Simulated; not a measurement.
A starting guess for Bi$_{2}$S$_{3}$:

```
CELL_PARAMETERS angstrom
      4.51547     0.00000     0.00000
     -2.25774     3.91052     0.00000
      0.00000     0.00000     7.03579
ATOMIC_POSITIONS crystal
  Bi 0.33333 0.66667 0.24670
  Bi 0.66667 0.33333 0.75330
  S  0.00000 0.00000 0.00000
  S  0.33333 0.66667 0.64700
  S  0.66667 0.33333 0.35300
```

### Question
What pressure and largest force component does DFT-r²SCAN with PAW potentials find here?

### Answer
2.6 GPa and 0.64 eV/Å.

### Question
Cell and atoms are relaxed under the start's symmetry. What changes?

### Answer
The volume grows by 10.6 % and the energy changes by -133 meV/atom; space group P-3m1. Structure at the end of this first relaxation, on a coarse k-mesh:
```
CELL_PARAMETERS angstrom
      4.03458     0.00000     0.00000
     -2.01729     3.49404     0.00000
      0.00000     0.00000     9.75007
ATOMIC_POSITIONS crystal
  Bi 0.33333 0.66667 0.19190
  Bi 0.66667 0.33333 0.80810
  S  0.00000 0.00000 0.00000
  S  0.33333 0.66667 0.66204
  S  0.66667 0.33333 0.33796
```

A made-up cell: these elements were put on the sites of a structure type; neither database checked (COD, Materials Project) lists it. COD files the formula under space group No. 62. Its standing as an ambient phase is unchecked. Symmetry was held in the r²SCAN relaxation; its stability against distortions is not shown here. Scalar-relativistic: spin–orbit coupling is off unless named, which matters more the heavier the elements.

Potentials: the earlier of the program's two PAW sets. The files were generated under PBE; for other functionals the program regenerates the frozen cores, and for LDA and PBEsol the local potential too.
